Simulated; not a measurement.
A starting guess for Si:

```
CELL_PARAMETERS angstrom
     -5.02500     5.02500     5.02500
      5.02500    -5.02500     5.02500
      5.02500     5.02500    -5.02500
ATOMIC_POSITIONS crystal
  Si 0.00000 0.00000 0.00000
  Si 0.27146 0.27146 0.27146
  Si 0.00000 0.00000 0.72854
  Si 0.00000 0.72854 0.00000
  Si 0.72854 0.00000 0.00000
  Si 0.50000 0.25000 0.75000
  Si 0.50000 0.75000 0.25000
  Si 0.75000 0.50000 0.25000
  Si 0.25000 0.50000 0.75000
  Si 0.25000 0.75000 0.50000
  Si 0.75000 0.25000 0.50000
  Si 0.44082 0.44082 0.16589
  Si 0.27493 0.27493 0.83411
  Si 0.72507 0.55918 0.00000
  Si 0.55918 0.72507 0.00000
  Si 0.16589 0.44082 0.44082
  Si 0.83411 0.27493 0.27493
  Si 0.00000 0.72507 0.55918
  Si 0.00000 0.55918 0.72507
  Si 0.44082 0.16589 0.44082
  Si 0.27493 0.83411 0.27493
  Si 0.55918 0.00000 0.72507
  Si 0.72507 0.00000 0.55918
```

Q: What pressure and largest force component does the unnamed program at the r²SCAN level (PAW) find here?

A: 0.5 GPa and 0.36 eV/Å.

Q: Cell and atoms are relaxed under the start's symmetry. What changes?

A: The volume grows by 0.4 % and the energy changes by -4 meV/atom; space group I-43m. Structure at the end of this first relaxation, on a coarse k-mesh:
```
CELL_PARAMETERS angstrom
     -5.03092     5.03092     5.03092
      5.03092    -5.03092     5.03092
      5.03092     5.03092    -5.03092
ATOMIC_POSITIONS crystal
  Si 0.00000 0.00000 0.00000
  Si 0.27144 0.27144 0.27144
  Si 0.00000 0.00000 0.72856
  Si 0.00000 0.72856 0.00000
  Si 0.72856 0.00000 0.00000
  Si 0.50000 0.25000 0.75000
  Si 0.50000 0.75000 0.25000
  Si 0.75000 0.50000 0.25000
  Si 0.25000 0.50000 0.75000
  Si 0.25000 0.75000 0.50000
  Si 0.75000 0.25000 0.50000
  Si 0.44125 0.44125 0.16920
  Si 0.27205 0.27205 0.83080
  Si 0.72795 0.55875 0.00000
  Si 0.55875 0.72795 0.00000
  Si 0.16920 0.44125 0.44125
  Si 0.83080 0.27205 0.27205
  Si 0.00000 0.72795 0.55875
  Si 0.00000 0.55875 0.72795
  Si 0.44125 0.16920 0.44125
  Si 0.27205 0.83080 0.27205
  Si 0.55875 0.00000 0.72795
  Si 0.72795 0.00000 0.55875
```

The start of the workflow was typed in or built on a structure type; the Crystallography Open Database copy checked does not list it. It is not the phase usual at ambient conditions (space group No. 227). The r²SCAN relaxation kept the symmetry of its start; its stability against distortions is not shown here.

Potentials: the later of the program's two PAW sets.
